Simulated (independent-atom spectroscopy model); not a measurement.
**X-ray reflectivity of IrO₂ / Sc / B₄C / Si**

Calculated: specular X-ray reflectivity by Parratt recursion with Névot-Croce roughness and Henke factors; no beam divergence or background; θ is the grazing angle of incidence, not 2θ. Photon energy 8047.8 eV; layers from the top.

```
layer  density (g/cm³)  thickness (nm)  roughness of its top (nm)
 IrO₂            10.11            8.32                       0.19
   Sc             2.62            7.22                       0.76
  B₄C             2.39            8.69                       0.28
   Si             2.33       substrate                       0.35
```

(θ (°), log₁₀ R): (0.090, -0.02), (0.130, -0.02), (0.170, -0.03), (0.210, -0.04), (0.250, -0.08), (0.290, -0.11), (0.330, -0.16), (0.370, -0.25), (0.410, -0.36), (0.450, -0.52), (0.490, -0.72), (0.530, -1.00), (0.570, -1.35), (0.610, -1.81), (0.650, -2.36), (0.690, -2.57), (0.730, -2.28), (0.770, -2.10), (0.810, -2.05), (0.850, -2.08), (0.890, -2.16), (0.930, -2.28), (0.970, -2.44), (1.010, -2.64), (1.050, -2.88), (1.090, -3.11), (1.130, -3.27), (1.170, -3.32), (1.210, -3.26), (1.250, -3.15), (1.290, -3.08), (1.330, -3.06), (1.370, -3.11), (1.410, -3.19), (1.450, -3.30), (1.490, -3.42), (1.530, -3.55), (1.570, -3.67), (1.610, -3.75), (1.650, -3.79)

The reflectivity stays below one half from 0.41° on. Away from its ends the grid shows 2 minima deeper than 0.02 in log₁₀ R, and log₁₀ R is -3.8 at 1.65°.
